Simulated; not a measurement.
Simulated powder pattern, Cu Kα, λ = 1.54184 Å (kinematic, ideal powder, no thermal factors, no anomalous dispersion; the 30 strongest lines at most, above 1 %, up to 2θ = 90°):

```json
[
 {"2θ (°)": "22.19", "d (Å)": "4.005", "I/Imax (%)": "1.2"},
 {"2θ (°)": "31.59", "d (Å)": "2.832", "I/Imax (%)": "83"},
 {"2θ (°)": "38.95", "d (Å)": "2.313", "I/Imax (%)": "75"},
 {"2θ (°)": "45.28", "d (Å)": "2.003", "I/Imax (%)": "100"},
 {"2θ (°)": "56.26", "d (Å)": "1.635", "I/Imax (%)": "30"},
 {"2θ (°)": "65.97", "d (Å)": "1.416", "I/Imax (%)": "52"},
 {"2θ (°)": "74.98", "d (Å)": "1.267", "I/Imax (%)": "12"},
 {"2θ (°)": "79.34", "d (Å)": "1.208", "I/Imax (%)": "16"},
 {"2θ (°)": "83.63", "d (Å)": "1.156", "I/Imax (%)": "16"}
]
```

The pattern belongs to a structure relaxed with HSE06 (plane waves, PAW).

### Question
Which of these materials gives this?
A) KMgF3, cubic perovskite
B) Be2C, fluorite or antifluorite type
C) ZnF2, rutile

### Answer
A, KMgF3, cubic perovskite

### Question
Give the lattice parameters.

### Answer
a = 4.005 Å.

Space group Pm-3m (cubic perovskite). The HSE06 relaxation kept the symmetry of its start.

Potentials: the later of the program's two PAW sets.
